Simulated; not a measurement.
AlAs in space group P6_222 (No. 180; Al on 3c, As on 3d) under volume change, PBE (plane waves, PAW), shape and atoms relaxed at each volume.

| V (Å³/atom) | E − E(relaxed) (meV/atom) | P (GPa) | gap on the k-mesh (eV) |
|---|---|---|---|
| 19.143 | 46.1 | 8.49 | 0.65 |
| 19.774 | 19.4 | 5.20 | 0.68 |
| 20.406 | 4.6 | 2.39 | 0.72 |
| 21.037 | 0.0 | 0.00 | 0.71 |
| 21.668 | 4.1 | -2.04 | 0.48 |
| 22.299 | 15.6 | -3.76 | 0.27 |
| 22.930 | 33.4 | -5.23 | 0.08 |

Problem. What does a third-order Birch–Murnaghan fit give for V₀, B₀ and B′?

Solution. V₀ = 21.04 Å³/atom, B₀ = 73.3 GPa, B′ = 4.4.

The cell is a constructed one: a structure type filled with these elements; neither database checked (COD, Materials Project) lists it. It is not the phase usual at ambient conditions (space group No. 216). Symmetry was held in the PBE relaxation; its stability against distortions is not shown here. Spin–orbit coupling is left out wherever it is not named.

Potentials: the later of the program's two PAW sets.
